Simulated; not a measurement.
Relaxed SnS2 (CdI2 type):

```
SnS2
1.0
    7.25207     0.00000     0.00000
   -1.81302     3.14024     0.00000
    0.00000     0.00000     5.57350
Sn S
2 4
Direct
  0.00000   0.00000   0.00000
  0.50000   0.00000   0.00000
  0.16667   0.66667   0.26443
  0.66667   0.66667   0.26443
  0.33333   0.33333   0.73557
  0.83333   0.33333   0.73557
```

Scan: atom 1 (Sn, nearest neighbour S at 2.560 Å; its periodic images, 3.6 Å or more away, move with it) is displaced along Cartesian z, direction (0.000, 0.000, 1.000) in Cartesian axes, by s. The other atoms stay.

The numbers are results of PBEsol-D3(BJ) (plane waves to 420 eV, PAW, scalar-relativistic), not measurements. k mesh 9×9×5 (Γ-centred), Fermi-Dirac smearing 0.05 eV. Energies are smeared free energies. Compression counts positive. F∥ is the force on the atom along that direction. F⊥ is the part of the force across the line. SnS2 was relaxed with its symmetry unable to fall. The zero of ΔE is the undisplaced structure.

| s (Å) | ΔE (eV/cell) | |F⊥| (eV/Å) | F∥ (eV/Å) | P (GPa) |
|---|---|---|---|---|
| -0.260 | 0.421 | 0.476 | 3.185 | 1.06 |
| -0.208 | 0.271 | 0.382 | 2.579 | 0.68 |
| -0.156 | 0.153 | 0.287 | 1.952 | 0.39 |
| -0.104 | 0.068 | 0.192 | 1.310 | 0.17 |
| -0.052 | 0.017 | 0.096 | 0.657 | 0.04 |
| 0.000 | 0.000 | 0.000 | 0.000 | 0.00 |
| 0.052 | 0.017 | 0.096 | -0.657 | 0.04 |
| 0.104 | 0.068 | 0.192 | -1.310 | 0.17 |
| 0.156 | 0.153 | 0.287 | -1.952 | 0.39 |
| 0.208 | 0.271 | 0.382 | -2.579 | 0.68 |
| 0.260 | 0.421 | 0.476 | -3.185 | 1.06 |

Key numbers:

- Energy at s = 0.260 Å = 421 meV/cell
- Force along the line at s = -0.260 Å = 3.18 eV/Å
- Symmetry of the curve = even: the same for both signs
- Shape of the curve = a single well with its minimum at or next to zero displacement
- Force constant k = d²E/ds² at s = 0 (finite differences) = 12.7 eV/Å²
- Harmonic estimate at the end of the scan = ½ks² = 428 meV/cell against the computed 421 meV/cell, so the well is close to harmonic there

(For displaced atoms, the force is minus the slope of the energy, and its curvature is a force constant, which sets phonon frequencies.)
